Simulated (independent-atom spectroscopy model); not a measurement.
# Simulated characterisation of Rb₂LiGaF₆

Density 4.024 g/cm³ (from a DFT-relaxed cell); formula mass 362 g/mol; mass fractions Rb 47.3 %, Li 1.9 %, Ga 19.3 %, F 31.5 %.

**Photoelectron survey.** Simulated without chemical shifts from Dirac-Slater cross sections, dipole angular factors and TPP-2M paths; analyser transmission is flat. The TPP-2M gap parameter is set to 0, which shortens the paths if the solid is an insulator. At this photon energy non-dipole terms are ignored and TPP-2M is extrapolated. Listed are full shells bound by more than 14 eV, with kinetic energy above 150 eV and area above 1 % of the strongest (a doublet is listed only if both partners pass the cuts on binding and kinetic energy, and then whole if its stronger partner passes 1 %); Auger lines and the 2s levels of N, O and F are left out, and shallow levels are bands in real solids.

Conditions: photon energy 2984.3 eV, 90° between source and analyser.

| binding energy (eV) | assignment | relative intensity |
| --- | --- | --- |
| 15.3 | Rb 4p3/2 | 2.5 |
| 16.3 | Rb 4p1/2 | 1.4 |
| 18.7 | Ga 3d | 1.2 |
| 30.5 | Rb 4s | 2.3 |
| 100.0 | Ga 3p3/2 | 5.4 |
| 103.5 | Ga 3p1/2 | 2.9 |
| 112.0 | Rb 3d5/2 | 6.3 |
| 113.0 | Rb 3d3/2 | 4.4 |
| 159.5 | Ga 3s | 4.9 |
| 239.1 | Rb 3p3/2 | 23.5 |
| 248.7 | Rb 3p1/2 | 12.4 |
| 326.7 | Rb 3s | 15.6 |
| 685.4 | F 1s | 54.3 |
| 1116.4 | Ga 2p3/2 | 33.9 |
| 1143.2 | Ga 2p1/2 | 17.7 |
| 1299.0 | Ga 2s | 20.3 |
| 1804.0 | Rb 2p3/2 | 100.0 |
| 1864.0 | Rb 2p1/2 | 50.9 |
| 2065.0 | Rb 2s | 36.0 |

**Electron mean free paths.** Calculated: TPP-2M for λ, Dirac partial waves of free atoms for elastic scattering, and the effective attenuation length L = λ(1 − 0.738 ω), ω being the single-scattering albedo. The TPP-2M gap parameter is set to 0, which shortens the paths if the solid is an insulator. Both formulas are extrapolated above 2 keV.

TPP-2M valence count per formula unit: 48; free-electron plasmon energy 21.0 eV.

```
energy (eV)  inelastic λ (nm)  elastic (nm)  transport (nm)  albedo  attenuation length (nm)
       1000              2.08          1.48            9.20   0.184                     1.80
       1200              2.39          1.66            11.8   0.168                     2.09
       1400              2.70          1.84            14.6   0.156                     2.39
       2950              4.91          3.04            42.9   0.103                     4.54
       3000              4.98          3.08            44.0   0.102                     4.60
       5320              8.00          4.63             106   0.070                     7.58
       8000              11.3          6.28             204   0.052                     10.8
      10000              13.6          7.40             291   0.045                     13.2
```

**X-ray fluorescence.** Calculated with the Sherman equation for a thick sample under monochromatic light: primary fluorescence only, ideal detector. Only a fixed set of main lines is modelled (Kα, Kβ; from Sc Lℓ, Lη, Lα, Lβ1-4,6,15, Lγ1-3; from Gd Mα and Mβ, which are rough), and Siegbahn partners within 80 eV are merged at their weighted mean. Lines under 1 keV or 0.3 % are left out.

Conditions: 8.048 keV photons, incidence 30°, take-off 60° from the surface.

```tsv
energy (keV)	assignment	relative intensity	depth (μm)
1.098	Ga Lα1,2	7.3	0.72
1.125	Ga Lβ1	3.2	0.63
1.193	Ga Lβ3,4	0.85	0.60
1.482	Rb Lℓ	3.0	0.91
1.542	Rb Lη	1.4	1.0
1.694	Rb Lα1,2	100.0	1.2
1.752	Rb Lβ1	51.6	1.4
1.775	Rb Lβ6	0.62	1.4
1.823	Rb Lβ3,4	7.9	0.85
2.051	Rb Lγ2,3	0.94	0.92
```

The depth is the 1/e sampling depth of each line in this geometry.

**Electron-excited X-ray lines.** Calculated thin-foil intensities (RBEB ionisation, xraylib yields and rates) for an ideal detector. Only a fixed set of main lines is modelled (Kα, Kβ; from Sc Lℓ, Lη, Lα, Lβ1-4,6,15, Lγ1-3; from Gd Mα and Mβ, which are rough), and Siegbahn partners within 80 eV are merged at their weighted mean. Lines under 0.5 % are left out.

Conditions: 100 keV beam, spectrum up to 10 keV.

```
energy (keV)  assignment  relative intensity
       0.677     F Kα1,2               100.0
       0.957       Ga Lℓ                 1.4
       0.984       Ga Lη                0.58
       1.098    Ga Lα1,2                27.1
       1.125      Ga Lβ1                12.3
       1.193    Ga Lβ3,4                 1.5
       1.482       Rb Lℓ                 2.4
       1.542       Rb Lη                0.89
       1.694    Rb Lα1,2                58.3
       1.752      Rb Lβ1                25.0
       1.823    Rb Lβ3,4                 3.4
       9.243    Ga Kα1,2                21.4
```
